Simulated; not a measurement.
The relaxed structure here is a generated cell of Ir: the first start was made by placing the elements on the sites of a structure type, and the end was not matched to a known phase here, so it may be hypothetical. Known forms of Ir include space group No. 225.

One stationary structure of Ir. Space group Fmmm (No. 69). Calculation: PBE (plane waves to 420 eV, PAW, scalar-relativistic).

```cif
data_Ir2
_chemical_formula_sum 'Ir2'
_space_group_name_H-M_alt 'P 1'
_space_group_IT_number 1
_cell_length_a 5.44455
_cell_length_b 5.10635
_cell_length_c 2.67938
_cell_angle_alpha 82.417
_cell_angle_beta 68.385
_cell_angle_gamma 29.197
loop_
_space_group_symop_operation_xyz
  'x, y, z'
loop_
_atom_site_label
_atom_site_type_symbol
_atom_site_fract_x
_atom_site_fract_y
_atom_site_fract_z
_atom_site_occupancy
Ir1 Ir 0.12743 0.12743 0.87257 1
Ir2 Ir 0.87257 0.87257 0.12743 1
```

```json
{
  "volume_per_atom": "15.34 Å³",
  "band_gap": "zero (metallic)",
  "Density of states at the Fermi level": "about 1.2 states/eV/atom (0.05 eV Fermi–Dirac broadening, 20×20×20 k-mesh)",
  "shortest_distances": "Ir–Ir 2.51 Å",
  "k-mesh": "20×20×20"
}
```

Band energies at high-symmetry points (eV from the Fermi level; labels of this space group; no spin-orbit coupling), from −5 eV up to 1.3 eV:

| point | energies |
|---|---|
| Γ | -2.97 -2.90 -2.80 -2.56 -1.10 -0.98 -0.39 -0.05 1.01 |
| Y | -4.32 -1.36 -1.21 -0.97 -0.42 |
| T | -4.90 -2.88 -2.74 -1.21 1.00 |
| Z | -4.82 -3.53 -3.22 -2.83 -2.52 -2.46 -1.65 -0.49 0.40 |
| Σ0 | -4.55 -4.49 -4.48 -3.90 -2.09 -1.80 -1.77 -1.54 1.26 |
| U0 | -4.55 -4.49 -4.48 -3.90 -2.09 -1.80 -1.77 -1.54 1.26 |
| C0 | -4.94 -4.35 -4.16 -4.00 -2.82 -2.06 -1.81 -0.45 |
| A0 | -4.94 -4.35 -4.16 -4.00 -2.82 -2.06 -1.81 -0.45 |

No spin polarisation in the result.

The run could not lose the symmetry of its start, so the end can be a saddle point.
